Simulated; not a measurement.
Input:

Input:
```yaml
crystal:
  lattice:
    - [5.1830213041, 0.0, 0.0]
    - [-2.591510652, 4.4886281177, 0.0]
    - [0.0, 0.0, 5.14514]
  atoms:
    - { symbol: Ag, position: [0.0, 0.0, 0.26033] }
    - { symbol: Ag, position: [0.0, 0.0, 0.73967] }
    - { symbol: Ag, position: [0.3333333333, 0.6666666667, 0.5] }
    - { symbol: Ag, position: [0.6666666667, 0.3333333333, 0.5] }
    - { symbol: Ag, position: [0.0, 0.5, 0.0] }
    - { symbol: Ag, position: [0.5, 0.0, 0.0] }
    - { symbol: Ag, position: [0.5, 0.5, 0.0] }
kpoints:
  mp_grid: { grid: [7, 7, 7] }
basis: { xc_grid: 2 }
hamiltonian:
  xc: pbe
  pseudopotentials: { paw: { folder: ./paw }, kind: paw }
scf:
  occupations: { method: gaussian, width: 0.1 }
relax:
  f_tol: 0.02
  max_steps: 150
  cell: {}
output: { eigenvalues: true }
```

Output (shortened):

```
Pseudopotential: Ag, paw, valence charge 19
Functional definition: PBE
Crystal: 7 atoms, lattice volume = 119.700 Å³
Basis set: ecut = 420 eV, 2375 PW (Γ), exchange–correlation on 72×72×72 points (8 copies of the dense FFT grid, shifted against one another)
Bands: 80, of which v1, the nominal top of the filled ones, is band 67 counted from 1 (66 counted from 0)
Symmetry: 24 space group operations
Space group: P6/mmm (ITA 191), of the structure as read, at distance tolerance 4.9e-5 Å
k-points: 32 of 343
SCF 1 converged in 8 iterations: F = -53133.026518 eV  dr2 = 3.52e-8
relax step   1: F+E_penalty+E_count = -53133.02651841 eV  Δ(F+E_penalty+E_count) = +0.000e0 eV  max|allowed force component| = 8.588e-1 eV/Å  Δτ_max = 0.0000 Å  P = +10.666 GPa  Ω = 119.700 Å³  (8 SCF iters, dr2 threshold 1.00e-7 eV, accepted)
Crystal: 7 atoms, lattice volume = 136.445 Å³
Basis set: ecut = 420 eV, 2651 PW (Γ), exchange–correlation on 72×72×72 points (8 copies of the dense FFT grid, shifted against one another)
SCF 2 converged in 7 iterations: F = -53133.394412 eV  dr2 = 1.27e-7
relax step   2: F+E_penalty+E_count = -53133.39441153 eV  Δ(F+E_penalty+E_count) = -3.679e-1 eV  max|allowed force component| = 2.063e-1 eV/Å  Δτ_max = 0.0303 Å  P = -2.278 GPa  Ω = 136.445 Å³  energy of the carried Pulay correction = -9.622e-3 eV  (7 SCF …
Crystal: 7 atoms, lattice volume = 133.208 Å³
Basis set: ecut = 420 eV, 2579 PW (Γ), exchange–correlation on 72×72×72 points (8 copies of the dense FFT grid, shifted against one another)
SCF 3 converged in 5 iterations: F = -53133.426802 eV  dr2 = 2.02e-7
relax step   3: F+E_penalty+E_count = -53133.42680240 eV  Δ(F+E_penalty+E_count) = -3.239e-2 eV  max|allowed force component| = 2.386e-2 eV/Å  Δτ_max = 0.0078 Å  P = -0.520 GPa  Ω = 133.208 Å³  energy of the carried Pulay correction = -7.920e-3 eV  (5 SCF …
Crystal: 7 atoms, lattice volume = 131.991 Å³
SCF 4 converged in 4 iterations: F = -53133.428685 eV  dr2 = 3.64e-7
relax step   4: F+E_penalty+E_count = -53133.42868487 eV  Δ(F+E_penalty+E_count) = -1.882e-3 eV  max|allowed force component| = 1.326e-2 eV/Å  Δτ_max = 0.0011 Å  P = +0.214 GPa  Ω = 131.991 Å³  energy of the carried Pulay correction = -7.262e-3 eV  (4 SCF …
Crystal: 7 atoms, lattice volume = 132.333 Å³
SCF 5 converged in 4 iterations: F = -53133.428762 eV  dr2 = 3.45e-8
relax step   5: F+E_penalty+E_count = -53133.42876212 eV  Δ(F+E_penalty+E_count) = -7.726e-5 eV  max|allowed force component| = 2.365e-3 eV/Å  Δτ_max = 0.0003 Å  P = +0.001 GPa  Ω = 132.333 Å³  energy of the carried Pulay correction = -7.448e-3 eV  (4 SCF …
Crystal: 7 atoms, lattice volume = 132.333 Å³
SCF 6 converged in 7 iterations: F = -53133.434577 eV  dr2 = 1.02e-11
relax step   6: F+E_penalty+E_count = -53133.43457701 eV  Δ(F+E_penalty+E_count) = -5.815e-3 eV  max|allowed force component| = 2.489e-3 eV/Å  Δτ_max = 0.0000 Å  P = -0.041 GPa  Ω = 132.333 Å³  stress off target by 6.34e-2 GPa  SCF on the basis re-selected at …
Crystal: 7 atoms, lattice volume = 132.257 Å³
SCF 7 converged in 4 iterations: F = -53133.434635 eV  dr2 = 2.43e-9
relax step   7: F+E_penalty+E_count = -53133.43463488 eV  Δ(F+E_penalty+E_count) = -5.787e-5 eV  max|allowed force component| = 5.554e-4 eV/Å  Δτ_max = 0.0000 Å  P = +0.006 GPa  Ω = 132.257 Å³  energy of the carried Pulay correction = +3.996e-5 eV  (4 SCF …
Crystal: 7 atoms, lattice volume = 132.257 Å³
SCF 8 converged in 4 iterations: F = -53133.434598 eV  dr2 = 2.74e-11
relax step   8: F+E_penalty+E_count = -53133.43459768 eV  Δ(F+E_penalty+E_count) = +3.720e-5 eV  max|allowed force component| = 5.520e-4 eV/Å  Δτ_max = 0.0000 Å  P = +0.006 GPa  Ω = 132.257 Å³  stress off target by 7.93e-3 GPa  SCF on the basis re-selected at …
SCF converged after 4 iterations
Stability not checked: this state was not tested for a lower state beside it, because too few of the mixer's solves of this state at the end of the SCF gave a …
Free energy (F): -53133.434598 eV
Harris-Foulkes:  -53133.434598 eV  (|F-HF|=0.00e0)
Internal energy: -53133.430032 eV  (E = F + TS)
E sigma→0 (E₀):  -53133.432315 eV
Entropy (-TS):   -0.004566 eV (-0.652 meV/atom)
Fermi energy:    15.085722 eV
--- Per-component energies (eV) ---
  E_band       = -1912.498578
  E_kinetic    = 3272.045979
  E_local      = -16104.339919  (includes V_loc(G=0)·N_el)
  E_nonlocal   = 223.482336
  E_hartree    = 7803.144865
  E_xc         = -1110.545797
  E_vxc        = -1405.245053  (∫ρ·V_xc dr)
  E_paw        = -27690.065620  (= ΣΔE_a)
  E_vpaw       = -3504.734065  (= ΣTr[D̂ρ^β])
  E_aug_tail   = 0.002660  (compensation charges beyond the density's cutoff)
  E_ewald      = -19527.154536
  E_smearing   = -0.004566  (= −TS)
  E_closure    =  0.000000  (closes the sum)
  Σ components = -53133.434598   (vs F -53133.434598, Δ=0.00e0)
--- Forces (eV/Å), atoms counted from 1 ---
  atom   1  Ag     0.00000000     0.00000000     0.00055197
  atom   2  Ag     0.00000000     0.00000000    -0.00055197
  atom   3  Ag     0.00000000     0.00000000     0.00000000
  atom   4  Ag     0.00000000     0.00000000     0.00000000
  atom   5  Ag     0.00000000     0.00000000     0.00000000
  atom   6  Ag     0.00000000     0.00000000     0.00000000
  atom   7  Ag     0.00000000     0.00000000     0.00000000
  max |Σ_I F_I| component: 5.78e-19 eV/Å
--- Stress (GPa, compression-positive) ---
        0.007925       0.000000       0.000000
        0.000000       0.007925       0.000000
        0.000000       0.000000       0.002799
  P = ⅓ Tr σ = 0.0062 GPa (0.062 kbar)
--- Band table (eV; the first three rows and the last of 32) ---
  k-point 0: bands = ["-76.8315", "-76.8075", "-76.8075", "-76.6658", "-76.6444", "-76.4589", "-76.4561", "-40.4884", "-40.3663", "-40.3663", "-40.3157", "-40.2626", "-40.2313", "-40.2313", "-40.2266", "-40.2243", "-40.2243", "-40.1070", "-40.1070", …
  k-point 1: bands = ["-76.8315", "-76.8075", "-76.8075", "-76.6648", "-76.6454", "-76.4589", "-76.4562", "-40.4886", "-40.3662", "-40.3662", "-40.3042", "-40.2617", "-40.2315", "-40.2315", "-40.2266", "-40.2243", "-40.2243", "-40.1065", "-40.1065", …
  k-point 2: bands = ["-76.8315", "-76.8075", "-76.8075", "-76.6619", "-76.6483", "-76.4589", "-76.4562", "-40.4891", "-40.3661", "-40.3661", "-40.2728", "-40.2585", "-40.2320", "-40.2320", "-40.2266", "-40.2241", "-40.2241", "-40.1183", "-40.1052", …
  k-point 31: bands = ["-76.8217", "-76.8172", "-76.8075", "-76.6580", "-76.6522", "-76.4578", "-76.4573", "-40.4065", "-40.3712", "-40.3190", "-40.2874", "-40.2560", "-40.2552", "-40.2498", "-40.2445", "-40.2334", "-40.2224", "-40.1625", "-40.1032", …
--- Relaxed structure (6 steps of the walk, 6 accepted, 2 SCFs on fresh bases) ---
  F+E_penalty+E_count = -53133.43459768 eV   max|allowed force component| = 5.520e-4 eV/Å   (the final SCF, on the basis selected at the relaxed cell)
  cell:  # Å, volume = 132.2569 Å³
    - [5.382641683880527, -2.997950983995293e-11, 0.0]
    - [-2.6913208419143, 4.661504437724574, 0.0]
    - [0.0, 0.0, 5.271044571093777]
  atoms:
    - { symbol: Ag, position: [0.0, 0.0, 0.2527841062568846] }
    - { symbol: Ag, position: [0.0, 0.0, 0.7472158937431155] }
    - { symbol: Ag, position: [0.3333333333333333, 0.6666666666666669, 0.5] }
    - { symbol: Ag, position: [0.6666666666666667, 0.33333333333333337, 0.5] }
    - { symbol: Ag, position: [0.0, 0.5, 0.0] }
    - { symbol: Ag, position: [0.5, 0.0, 0.0] }
    - { symbol: Ag, position: [0.5, 0.5, 0.0] }
```

Cost: roughly 100 core-seconds on shared cores.

The start of the workflow was typed in or built on a structure type; neither database checked (COD, Materials Project) lists it. It is not the phase usual at ambient conditions (space group No. 225). Symmetry was held in the PBE relaxation; whether a distortion lowers the energy is not shown. The run is not spin-polarised. Scalar-relativistic: spin–orbit coupling is off unless named, which matters more the heavier the elements.

Potentials: the earlier of the program's two PAW sets.

The program is a plane-wave DFT code.
